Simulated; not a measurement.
How far is this TiTe2 from the hull?

All numbers below come from DFT PBE+D3(BJ), scalar-relativistic, plane waves, PAW. All cells share a 420 eV cutoff and Γ-centred k meshes spaced at most about 0.3 Å⁻¹ (about 0.25 or finer for metals, 2π included). No spin polarisation.

The zero of energy is the elements' standard structures at the same level; no fitted shifts are applied.

Temperature and zero-point effects are left out. Spin–orbit coupling, which can matter for Te, is left out.

The competitors are the elements and 5 reference phases of this chemical system (from databases or known types: Ti3Te4, Ti5Te4, Ti5Te8, TiTe, TiTe2), relaxed at the same level; other known phases may be missing.

The candidate was reached from: sheets of the AgTe2 type stacked, one a cell.

```xyz
3
Lattice="3.0256 0.0000 0.0000 0.0000 3.0256 0.0000 0.0000 0.0000 9.3016" Properties=species:S:1:pos:R:3 pbc="T T T"
Ti    0.0000    0.0000    0.0000
Te    0.0000    0.0000    2.7376
Te    0.0000    0.0000    6.5640
```

Task: Is it stable, and against what?

Result: Not the lowest form: another structure of the same formula lies lower. Its formation energy is 0.281 eV/atom. The lowest competing phase at this composition is this:

| phase | space group | source | share of atoms | ΔE_f (eV/atom) |
| --- | --- | --- | --- | --- |
| TiTe2 | P-3m1 (No. 164) | Materials Project | 1.0000 | -0.702 |

The candidate lies 0.98 eV/atom above this phase. The candidate matches no cell in the subsets of the Crystallography Open Database and the Materials Project at hand. The margin is far too high for a likely synthesis. It holds Te–Te nets (shortest 3.03 Å).
